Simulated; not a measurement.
## Screening candidate structures of FeSb

Level of theory: DFT PBE, scalar-relativistic, plane waves, PAW. Each cell gets a short relaxation within its symmetry: 420 eV, a coarse mesh through Γ, smearing of 0.2 eV, at most 16 steps to 0.08 eV/Å and 0.8 GPa. Magnetic atoms start with parallel moments. Energies are free energies per atom, good to about 0.1 eV/atom between metallic cells, end volumes are rough, and groups of ends are read at 0.1 Å.

The candidates are structure types from databases with the species swapped and random cells on Wyckoff sites, with guessed sizes.

```csv
#,made from,sites,V start (Å³/atom)
1,SiNi cell (Pmmn),Fe 2a; Sb 2a,19.1
2,TlS cell (I4/mcm),"Fe 4b, 4a; Sb 8h",19.1
3,random sites (Cmme),Fe 4g; Sb 4g,25.1
4,random sites (Fd-3m),Fe 16c; Sb 16d,25.1
5,TmCd cell (Pm-3m),Fe 1b; Sb 1a,20.9
6,random sites (P4_2/mmc),Fe 2d; Sb 2e,20.4
7,random sites (P4_2mc),Fe 2c; Sb 2a,21.4
8,random sites (P4/mmm),Fe 1a; Sb 1b,21.2
9,random sites (I4/mmm),Fe 2a; Sb 2b,21.6
10,ZnTe cell (F-43m),Fe 4b; Sb 4d,24.0
11,random sites (Cmmm),Fe 2c; Sb 2d,21.0
12,GaSb cell (F-43m),Fe 4a; Sb 4c,24.6
13,random sites (P3m1),Fe 1a; Sb 1b,20.9
14,random sites (Cmmm),Fe 2a; Sb 2c,22.3
15,random sites (P3m1),Fe 1b; Sb 1a,24.9
16,HgBr cell (I4/mmm),Fe 4e; Sb 4e,20.4
17,random sites (R3m),Fe 3a; Sb 3a,21.3
18,random sites (Cmmm),Fe 2c; Sb 2a,22.5
19,InNi cell (P6/mmm),"Fe 3f; Sb 2d, 1a",16.8
20,TiSb cell (P6_3/mmc),Fe 2a; Sb 2c,20.6
21,NiS cell (P6_3mc),Fe 2a; Sb 2b,17.1
22,TiCd cell (P4/nmm),Fe 2c; Sb 2c,20.4
23,VRe cell (Cmmm),Fe 2c; Sb 2a,18.9
24,SmP cell (Fm-3m),Fe 4a; Sb 4b,21.4
25,FeIr cell (R-3m),Fe 3a; Sb 3b,22.0
26,random sites (Cmm2),Fe 2b; Sb 2b,23.1
```

Task: What does the screen give?

Result: The lowest end has space group P6_3/mmc (No. 194) and 17.6 Å³/atom; candidates 20 and 21 both fall into it. The lowest start before relaxing, candidate 21, is one of them. 1 other end lies within 0.1 eV/atom of it, so the top isn't resolved yet.

| # | E start (eV/atom) | E end (eV/atom) | end group | V end (Å³/atom) | finished | same end as |
| --- | --- | --- | --- | --- | --- | --- |
| 21 | 0.17 | 0.00 | P6_3/mmc | 17.6 | yes | - |
| 20 | 0.20 | 0.00 | P6_3/mmc | 17.5 | yes | 21 |
| 22 | 0.72 | 0.06 | P4/nmm | 19.7 | yes | - |
| 19 | 0.32 | 0.10 | P6/mmm | 18.6 | yes | - |
| 13 | 0.72 | 0.28 | P-6m2 | 18.0 | yes | - |
| 1 | 0.35 | 0.28 | Pmmn | 17.0 | yes | - |
| 15 | 1.41 | 0.29 | P-6m2 | 18.0 | yes | 13 |
| 3 | 2.48 | 0.29 | P4/nmm | 16.7 | stopped early | 1 |
| 25 | 0.71 | 0.34 | R-3m | 17.9 | yes | - |
| 5 | 0.52 | 0.35 | Pm-3m | 16.9 | yes | - |
| 17 | 0.71 | 0.35 | Pm-3m | 17.1 | yes | 5 |
| 14 | 1.00 | 0.35 | Pm-3m | 16.8 | yes | 5 |
| 23 | 0.66 | 0.35 | Pm-3m | 16.7 | yes | 5 |
| 18 | 0.63 | 0.35 | Cmmm | 16.9 | yes | 5 |
| 16 | 1.43 | 0.36 | I4/mmm | 19.0 | yes | - |
| 2 | 0.62 | 0.36 | Pm-3m | 16.9 | yes | 5 |
| 24 | 0.44 | 0.40 | Fm-3m | 19.6 | yes | - |
| 9 | 0.47 | 0.40 | Fm-3m | 19.5 | yes | 24 |
| 12 | 0.67 | 0.67 | F-43m | 25.0 | yes | - |
| 10 | 0.68 | 0.67 | F-43m | 24.9 | yes | 12 |
| 4 | 1.00 | 0.70 | Fd-3m | 18.9 | yes | - |
| 11 | 3.27 | 0.70 | P4/mmm | 21.1 | yes | - |
| 7 | 2.05 | 0.75 | P4_2/mmc | 27.3 | yes | - |
| 6 | 1.41 | 0.75 | P4_2/mmc | 27.7 | yes | 7 |
| 8 | 1.38 | 0.79 | P4/mmm | 22.5 | yes | - |
| 26 | 1.16 | 0.81 | Cmmm | 22.3 | yes | - |

Energies count from the lowest end; groups are read at 0.1 Å. Cells stopped early, at the step cap or the time limit, are upper bounds. Ends are matched loosely, so a merged end can be a slightly distorted copy, and ends listed apart can be strained forms of one structure.

No dispersion correction is applied, so the spacing and binding between layers, chains or molecules are poorly described (P4/nmm), and this can change margins and order among such cells. Spin–orbit coupling, which can matter for Sb, is left out. Other magnetic orders may lie lower. The runs shown took about 49 CPU minutes on Arm Neoverse V1, a shared host. Some candidate types were left out of the draw beforehand, so a known form may be missing.
